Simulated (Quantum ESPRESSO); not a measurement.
Field gradients of Rb2GeF6 from the PAW reconstruction of the field gradient on a scalar-relativistic PBE ground state (a modified build of Quantum ESPRESSO, JTH datasets), 22.5 Ha, k-mesh 5×5×5 through Γ:

```yaml
crystal:
  lattice:
    - [0.00000, 4.22133, 4.22133]
    - [4.22133, 0.00000, 4.22133]
    - [4.22133, 4.22133, 0.00000]
  atoms:
    - { symbol: Rb, position: [0.75000, 0.75000, 0.75000] }
    - { symbol: Rb, position: [0.25000, 0.25000, 0.25000] }
    - { symbol: Ge, position: [0.00000, 0.00000, 0.00000] }
    - { symbol: F, position: [0.78545, 0.78545, 0.21455] }
    - { symbol: F, position: [0.21455, 0.21455, 0.78545] }
    - { symbol: F, position: [0.21455, 0.78545, 0.78545] }
    - { symbol: F, position: [0.78545, 0.21455, 0.21455] }
    - { symbol: F, position: [0.78545, 0.21455, 0.78545] }
    - { symbol: F, position: [0.21455, 0.78545, 0.21455] }
```
Geometry: a computed entry of the Materials Project; it was not checked against measured cells. It is Rb2GeF6 in Fm-3m; whether this form has been observed was not checked. Stability against distortions was not tested. Forces on the atoms reach 0.40 eV/Å at this level.

Vzz is the sum of three terms, each taken along its main axis: the smooth valence density, the ions (nucleus and frozen core) with the augmentation charges of all other spheres, and the all-electron minus smooth density in the atom's own sphere. The split hangs on the datasets.  Cores are frozen. Against all-electron runs on small test molecules, this scheme's |Vzz| missed by −6 to +4 % (−29 % in KF) on F.

```
site                        smooth valence density  ions and other spheres  own sphere  Vzz (a.u.)
--------------------------  ----------------------  ----------------------  ----------  ----------
F (atoms 4, 5, 6, 7, 8, 9)                  -0.009                   0.244         [?]         [?]
```

What belongs in the gaps?


- F (atoms 4, 5, 6, 7, 8, 9), own sphere: 1.091
- F (atoms 4, 5, 6, 7, 8, 9), Vzz (a.u.): 1.326
